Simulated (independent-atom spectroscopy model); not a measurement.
X-ray fluorescence of Sr₂FeClO₃

Material: Sr₂FeClO₃, density 4.745 g/cm³ (from a cell in the Crystallography Open Database). Calculated with the Sherman equation for a thick sample under monochromatic light: primary fluorescence only, ideal detector. Only a fixed set of main lines is modelled (Kα, Kβ; from Sc Lℓ, Lη, Lα, Lβ1-4,6,15, Lγ1-3; from Gd Mα and Mβ, which are rough), and Siegbahn partners within 80 eV are merged at their weighted mean. Lines under 1 keV or 0.3 % are left out.

Conditions: 17.479 keV photons, incidence 45°, take-off 45° from the surface.

| energy (keV) | assignment | relative intensity | depth (μm) |
| --- | --- | --- | --- |
| 6.400 | Fe Kα1,2 | 2.9 | 7.0 |
| 7.058 | Fe Kβ1,3 | 0.47 | 8.4 |
| 14.142 | Sr Kα1,2 | 100.0 | 17 |
| 15.832 | Sr Kβ1,3 | 17.3 | 19 |
| 16.085 | Sr Kβ2 | 2.2 | 19 |

The depth is the 1/e sampling depth of each line in this geometry.

No peak is listed for Cl, O: its lines are not excited, lie outside the range or fall under the cut.
